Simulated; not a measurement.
Formation energy of RaTe in the CrB-type structure

Method: PBE, scalar-relativistic; no spin polarisation; PAW, 600 eV, 6×6×4 k-mesh, Gaussian smearing of 0.05 eV. The datasets are the program's generated set soft_2.

This is a trial structure: the heavier alkaline earths' oxides and chalcogenides take the rock-salt structure.

The structure is orthorhombic, space group Cmcm (No. 63). Conventional cell: a = 4.664 Å, b = 13.632 Å, c = 5.594 Å, α = 90.00°, β = 90.00°, γ = 90.00°. Ra (site symmetry m2m) has 7 Te at 3.57 to 4.00 Å as nearest neighbours. Te (site symmetry m2m) has 7 Ra at 3.57 to 4.00 Å as nearest neighbours. (Shells end 15 % past the nearest neighbour.)

The elements were computed in their standard states with the same datasets, cutoff and functional (metals past bismuth relaxed, though not below 94.5 % of their measured volumes, the rest of the way estimated from pressure and bulk modulus). Total energies depend on the potentials used, so only differences within one code and one set of settings carry meaning.

Energy of the relaxed cell (4 atoms, smearing extrapolated to zero): -44682.665 eV. Elements, in eV/atom: Ra -15358.192, Te -6979.959.

Problem. What is the formation energy?

Solution. [-44682.665 − (2 × -15358.192 + 2 × -6979.959)] / 4 = -1.59 eV/atom, or -153 kJ per mole of atoms.

The value is for 0 K, without zero-point energy. A negative value shows stability against the elements alone, not against other compounds or structures.

Bader charges against formal ones: Ra +1.36 (+2), Te −1.36 (−2). The cations give up 68 % of the formal charge; Bader charges stay under formal ones because the anions' density reaches into the cations' basins.

Formal charges Ra²⁺, Te²⁻ balance and leave closed shells on every ion, so a band insulator is expected, and the gap is 1.68 eV.

Kohn–Sham gaps of semilocal functionals lie under measured ones, often by a third or more. For elements this heavy, spin–orbit coupling would shift levels and gaps; it isn't included here.

Wall-clock times with 4 atoms in the input, where recorded: PBE fixed-volume relaxation (7 runs), 38 to 65 s each; PBE single point, 73 s. They ran on 2 threads of Intel Xeon 6975P-C (Granite Rapids). Launch command: `dft run input.yaml --threads 2 --pin off --max-ram 3072MiB --backend cpu --events-out ev --progress --plain --runs-dir out`. This isn't a like-for-like benchmark. The hosts were shared, and the program was a development build.
